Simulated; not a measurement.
# CmZn in the CsCl-type structure

Level of theory: DFT, r²SCAN, scalar-relativistic, collinear spin; plane waves to 500 eV with PAW datasets, Γ-centred 10×10×10 mesh, 0.05 eV Gaussian smearing; PAW files: the program's generated set soft_2.

```xyz
2
Lattice="3.5910 0.0000 0.0000 0.0000 3.5910 0.0000 0.0000 0.0000 3.5910" Properties=species:S:1:pos:R:3 pbc="T T T"
Cm    0.0000    0.0000    0.0000
Zn    1.7955    1.7955    1.7955
```

The cell came from substitution into a structure type; no database entry of this phase was matched, which doesn't show that none exists.

The geometry is fixed. Moments are started on Cm in several ways. q is the propagation vector of an order in a doubled cell, in units of this cell's reciprocal vectors; doubled cells take an equivalent mesh or are counted from a ferromagnetic run in the same cell, unless said otherwise. Energies count from the first row, the state in which the cell was relaxed.

The starts:
- ferromagnetic
- no spin polarisation
- antiparallel, q = (0, 0, 1/2)
- antiparallel, q = (0, 1/2, 1/2)
- antiparallel, q = (1/2, 1/2, 1/2)

Task: Which start ends lowest?

Result: Lowest: ferromagnetic.

```csv
start,largest typed moment (μB),ΔE (meV/atom),gap on the mesh (eV),P (GPa),final spin moments (μB)
ferromagnetic,7.77,0.0,metal,0.0,Cm 7.05
no spin polarisation,0.00,2671.2,metal,-2.4,none
"antiparallel, q = (0, 0, 1/2)",7.00,24.5,metal,0.3,"Cm 7.00, -7.00"
"antiparallel, q = (0, 1/2, 1/2)",7.00,42.9,metal,0.3,"Cm 7.01, -7.01"
"antiparallel, q = (1/2, 1/2, 1/2)",7.00,42.0,metal,0.3,"Cm 6.94, -6.94"
```

The program noted a lower state or an instability beside: antiparallel, q = (0, 0, 1/2); antiparallel, q = (0, 1/2, 1/2); antiparallel, q = (1/2, 1/2, 1/2). The lower rows of the table may be what it saw.

The row without spin polarisation prices the pairing of the open shell's electrons, not a magnetic ordering energy.

Only orders that fit these small cells were tried, so the real crystal's order may be another.

Without a U the 5f levels of Cm lie too near the Fermi level, so their share of the states there, and what hangs on it, is overstated. Spin–orbit coupling is left out. The run wasn't fully tested for a lower electronic state. Site moments are of spin, integrated over atomic spheres.

Time and hardware: 7 of the runs behind this (inputs of 2 to 4 atoms) took 7.3 to 23 s of wall time each (median 12 s), on 2 threads (processor not recorded). The program was a development build.
